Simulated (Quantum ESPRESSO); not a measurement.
GaSi2Ge4P (made-up cell) (calculated)

All values are calculated (Quantum ESPRESSO 7.5). Calculation on a made-up crystal cell, not a measurement: periodic Kohn-Sham density functional theory in plane waves with PseudoDojo standard norm-conserving scalar-relativistic pseudopotentials, each functional with its own files (v0.5 for PBE, v0.4.1 for LDA and PBEsol), no spin polarisation, no spin-orbit coupling, atoms not relaxed, stress positive in tension, energies less a fixed whole-eV offset for each atom's element; levels are Kohn-Sham levels at fractions of this cell's reciprocal vectors, counted from the reference band (half the neutral cell's valence electrons, rounded up) at Gamma; error bars cover cutoff and k-mesh only, not smearing or the files; added strain carries the atoms with the cell, and shear is the tensor component; each bar is the largest change over components, and at least 0.002 eV, 0.002 eV per angstrom or 0.02 GPa; energies are for the whole cell, and the offsets were chosen from early runs and are not element reference energies.

Common to all runs: lattice type zincblende/diamond; functional pbe; cutoff 1088 eV; fermi dirac smearing 0.1 eV; scf tolerance 1e-07 eV; electrons removed 0; k mesh 6 x 6 x 6, shifted by half a step.

```yaml
- entry: 1
  formula: GaSi2Ge4P
  kind: "made-up cell"
  structure:
    cell_angstrom:
      - [5.514, 0.0857, -0.0317]
      - [0.0857, 5.4796, 0.0319]
      - [-0.0317, 0.0319, 5.4837]
    atoms_fractional:
      - [Ge, -0.01051, -0.02967, -0.02219]
      - [Si, 0.02088, 0.48424, 0.52527]
      - [Ge, 0.48131, -0.00043, 0.51804]
      - [Ge, 0.50991, 0.5087, -0.00581]
      - [P, 0.24355, 0.22964, 0.25681]
      - [Ge, 0.26385, 0.75562, 0.76397]
      - [Si, 0.74323, 0.26872, 0.74087]
      - [Ga, 0.7601, 0.75693, 0.24796]
  given:
    atom_site: [1, 2, 3, 4, 5, 6, 7, 8]
    "atom_energy_offset [eV]": [-2430, -115, -2430, -2430, -189, -2430, -115, -2080]
  results:
    "free_energy_less_offsets [eV]": -1.326
    "smearing_term_minus_ts [eV]": -0.03142
    scf_iterations: 10
    "pressure [GPa]": 7.853
    "stress_xx [GPa]": -8.321
    "stress_yy [GPa]": -7.233
    "stress_zz [GPa]": -8.006
    "stress_yz [GPa]": 2.579
    "stress_xz [GPa]": 1.904
    "stress_xy [GPa]": 2.487
    force_site: [1, 2, 3, 4, 5, 6, 7, 8]
    "force_x [eV/angstrom]": [-1.117, -0.4825, 2.457, 0.706, -0.6406, -0.9628, 0.4092, -0.3696]
    "force_y [eV/angstrom]": [2.382, 0.7639, 0.442, -1.091, 1.044, -1.333, -1.224, -0.9828]
    "force_z [eV/angstrom]": [1.053, -1.681, -1.448, 2.33, -0.7304, -1.317, -0.06961, 1.862]
    "error_bar_energy [eV]": 0.002
    "error_bar_stress [GPa]": 0.02
    "error_bar_force [eV/angstrom]": 0.007347
    error_bars_from: "tighter rerun of a related cell"
- entry: 2
  formula: GaSi2Ge4P
  kind: "made-up cell"
  structure:
    cell_angstrom:
      - [5.514, 0.0857, -0.0317]
      - [0.0857, 5.4796, 0.0319]
      - [-0.0317, 0.0319, 5.4837]
    atoms_fractional:
      - [Ge, -0.01051, -0.02967, -0.02219]
      - [Si, 0.02088, 0.48424, 0.52527]
      - [Ge, 0.48131, -0.00043, 0.51804]
      - [Ge, 0.50991, 0.5087, -0.00581]
      - [P, 0.24355, 0.22964, 0.25681]
      - [Ge, 0.26385, 0.75562, 0.76397]
      - [Si, 0.74327, 0.26868, 0.74792]
      - [Ga, 0.7601, 0.75693, 0.24796]
  given:
    atom_site: [1, 2, 3, 4, 5, 6, 7, 8]
    "atom_energy_offset [eV]": [-2430, -115, -2430, -2430, -189, -2430, -115, -2080]
  results:
    "free_energy_less_offsets [eV]": -1.315
    "smearing_term_minus_ts [eV]": -0.0313
    scf_iterations: 10
    "pressure [GPa]": 7.895
    "stress_xx [GPa]": -8.278
    "stress_yy [GPa]": -7.339
    "stress_zz [GPa]": -8.066
    "stress_yz [GPa]": 2.505
    "stress_xz [GPa]": 1.948
    "stress_xy [GPa]": 2.858
    force_site: [1, 2, 3, 4, 5, 6, 7, 8]
    "force_x [eV/angstrom]": [-1.055, -0.6137, 2.529, 0.5529, -0.6373, -0.9614, 0.5511, -0.3654]
    "force_y [eV/angstrom]": [2.301, 0.6828, 0.5085, -0.9399, 1.043, -1.336, -1.275, -0.9844]
    "force_z [eV/angstrom]": [1.143, -1.568, -1.364, 2.497, -0.6853, -1.363, -0.5485, 1.889]
    "error_bar_energy [eV]": 0.002
    "error_bar_stress [GPa]": 0.02
    "error_bar_force [eV/angstrom]": 0.007347
    error_bars_from: "tighter rerun of this cell"
- entry: 3
  formula: GaSi2Ge4P
  kind: "made-up cell"
  structure:
    cell_angstrom:
      - [5.514, 0.0857, -0.0317]
      - [0.0857, 5.4796, 0.0319]
      - [-0.0317, 0.0319, 5.4837]
    atoms_fractional:
      - [Ge, -0.01051, -0.02967, -0.02219]
      - [Si, 0.02088, 0.48424, 0.52527]
      - [Ge, 0.48131, -0.00043, 0.51804]
      - [Ge, 0.50991, 0.5087, -0.00581]
      - [P, 0.24355, 0.22964, 0.25681]
      - [Ge, 0.26385, 0.75562, 0.76397]
      - [Si, 0.7433, 0.26864, 0.75407]
      - [Ga, 0.7601, 0.75693, 0.24796]
  given:
    atom_site: [1, 2, 3, 4, 5, 6, 7, 8]
    "atom_energy_offset [eV]": [-2430, -115, -2430, -2430, -189, -2430, -115, -2080]
  results:
    "free_energy_less_offsets [eV]": -1.289
    "smearing_term_minus_ts [eV]": -0.03124
    scf_iterations: 10
    "pressure [GPa]": 7.952
    "stress_xx [GPa]": -8.283
    "stress_yy [GPa]": -7.465
    "stress_zz [GPa]": -8.109
    "stress_yz [GPa]": 2.436
    "stress_xz [GPa]": 1.99
    "stress_xy [GPa]": 3.185
    force_site: [1, 2, 3, 4, 5, 6, 7, 8]
    "force_x [eV/angstrom]": [-0.9974, -0.7203, 2.587, 0.4085, -0.6344, -0.9598, 0.6782, -0.3614]
    "force_y [eV/angstrom]": [2.226, 0.6162, 0.5624, -0.7982, 1.042, -1.337, -1.325, -0.9857]
    "force_z [eV/angstrom]": [1.223, -1.471, -1.292, 2.645, -0.6457, -1.402, -0.9687, 1.912]
    "error_bar_energy [eV]": 0.002
    "error_bar_stress [GPa]": 0.02
    "error_bar_force [eV/angstrom]": 0.007347
    error_bars_from: "tighter rerun of a related cell"
- entry: 4
  formula: GaSi2Ge4P
  kind: "made-up cell"
  structure:
    cell_angstrom:
      - [5.514, 0.0857, -0.0317]
      - [0.0857, 5.4796, 0.0319]
      - [-0.0317, 0.0319, 5.4837]
    atoms_fractional:
      - [Ge, -0.01051, -0.02967, -0.02219]
      - [Si, 0.02088, 0.48424, 0.52527]
      - [Ge, 0.48131, -0.00043, 0.51804]
      - [Ge, 0.50991, 0.5087, -0.00581]
      - [P, 0.24355, 0.22964, 0.25681]
      - [Ge, 0.26385, 0.75562, 0.76397]
      - [Si, 0.74341, 0.26853, 0.77282]
      - [Ga, 0.7601, 0.75693, 0.24796]
  given:
    atom_site: [1, 2, 3, 4, 5, 6, 7, 8]
    "atom_energy_offset [eV]": [-2430, -115, -2430, -2430, -189, -2430, -115, -2080]
  results:
    "free_energy_less_offsets [eV]": -1.124
    "smearing_term_minus_ts [eV]": -0.03127
    scf_iterations: 10
    "pressure [GPa]": 8.255
    "stress_xx [GPa]": -8.54
    "stress_yy [GPa]": -8.042
    "stress_zz [GPa]": -8.183
    "stress_yz [GPa]": 2.201
    "stress_xz [GPa]": 2.146
    "stress_xy [GPa]": 4.209
    force_site: [1, 2, 3, 4, 5, 6, 7, 8]
    "force_x [eV/angstrom]": [-0.798, -1.001, 2.735, -0.09687, -0.6266, -0.9526, 1.089, -0.3483]
    "force_y [eV/angstrom]": [1.971, 0.4356, 0.7044, -0.307, 1.038, -1.342, -1.512, -0.9885]
    "force_z [eV/angstrom]": [1.468, -1.185, -1.086, 3.112, -0.5237, -1.52, -2.247, 1.982]
    "error_bar_energy [eV]": 0.002
    "error_bar_stress [GPa]": 0.02
    "error_bar_force [eV/angstrom]": 0.007347
    error_bars_from: "tighter rerun of a related cell"
```
